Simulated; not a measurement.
The relaxed structure here is a generated cell of TiSi2: the first start was made by placing the elements on the sites of a structure type, and the end was not matched to a known phase here, so it may be hypothetical. Known forms of TiSi2 include space group No. 63, 70.

A relaxed structure of TiSi₂. Level of theory: PBEsol (plane waves to 420 eV, PAW, scalar-relativistic).

```
CELL_PARAMETERS angstrom
      2.64303    -3.59849     0.00000
      2.64303     3.59849     0.00000
      0.00000     0.00000     2.62683
ATOMIC_POSITIONS crystal
  Si 0.00000 0.50000 0.00000
  Si 0.50000 0.00000 0.00000
  Ti 0.00000 0.00000 0.50000
```

Find the space group and the Wyckoff positions (tolerance 0.01 Å).

Space group Cmmm (No. 65); a = 5.2861 Å, b = 7.1970 Å, c = 2.6268 Å, α = 90.00°, β = 90.00°, γ = 90.00°

```
atom  site  symmetry       x       y       z
----  ----  --------  ------  ------  ------
Si      4e     ..2/m  0.2500  0.2500  0.0000
Ti      2d       mmm  0.5000  0.5000  0.5000
```

Give the shortest distances between elements (the closest pairs, up to four, under 3.6 Å).

Si–Ti 2.59 Å; Ti–Ti 2.63 Å; Si–Si 2.63 Å.

The volume per atom comes out as 16.66 Å³. The density is 3.46 g/cm³, the band gap comes out as no gap (metallic) and the density of states at the Fermi level is about 0.49 states/eV/atom (0.05 eV Fermi–Dirac broadening, 11×11×18 k-mesh).

No spin polarisation in the result.

The run could not lower the symmetry of its start; a shaken copy of this end point relaxes with PBEsol to Pmma (No. 51), 0.02 eV/atom lower.
